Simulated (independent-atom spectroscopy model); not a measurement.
# Electron backscattering and penetration of Ta₂O₅

Material: Ta₂O₅, density 8.2 g/cm³ (nominal value). Monte Carlo simulation with 6000 electron tracks, free-atom Dirac elastic cross sections and the Joy-Luo stopping power; no straggling, secondaries or channelling.

Input settings:

```yaml
task: "sem"
elements: ["Ta", "O"]
counts: [2, 5]
density: 8.2   # g/cm^3
beam_energy: [10, 15, 25]   # keV
tilt: 70   # deg
```

Beam tilt 70° from the normal.

```
beam (keV)  backscatter coefficient  mean exit energy / beam energy  depth holding 99 % of tracks (nm)  median deposition depth (nm)  radius holding 90 % of exits (nm)
        10                     0.62                            0.82                                340                            81                                200
        15                     0.63                            0.84                                660                           160                                360
        25                     0.66                            0.84                               1400                           370                                810
```

Run: 0.93 s of CPU time on 1 thread of Intel(R) Xeon(R) Processor @ 2.60GHz (shared host), peak memory 0.87 GiB.
